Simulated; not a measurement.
An input:

Input:
```yaml
crystal:
  lattice:
    - [3.0758760744, 0.0, 0.0]
    - [-1.5379380372, 2.6637868194, 0.0]
    - [0.0, 0.0, 5.047571733]
  atoms:
    - { symbol: Si, position: [0.6666666667, 0.3333333333, 0.00051115] }
    - { symbol: Si, position: [0.3333333333, 0.6666666667, 0.50051115] }
    - { symbol: C, position: [0.6666666667, 0.3333333333, 0.62468885] }
    - { symbol: C, position: [0.3333333333, 0.6666666667, 0.12468885] }
kpoints:
  mp_grid: { grid: [10, 10, 6] }
basis: { xc_grid: 2 }
hamiltonian:
  xc: pbesol
  pseudopotentials: { kind: paw }
scf:
  occupations: { method: gaussian, width: 0.01 }
relax:
  f_tol: 0.002
  max_steps: 60
  cell: { stress_tol: 0.03 }
output: { eigenvalues: true }
```

**Question.** How many symmetry operations and irreducible k-points will the run report?

**Answer.** 12 operations, 56 of 600 k-points.

**Question.** With a cutoff of 420 eV, how many plane waves at Γ?

**Answer.** 785.

It took very roughly 6 core-seconds on shared server cores.

Space group P6_3mc (wurtzite). The PBEsol relaxation kept the symmetry of its start.

Potentials: the later of the program's two PAW sets.

The program is a plane-wave DFT code.
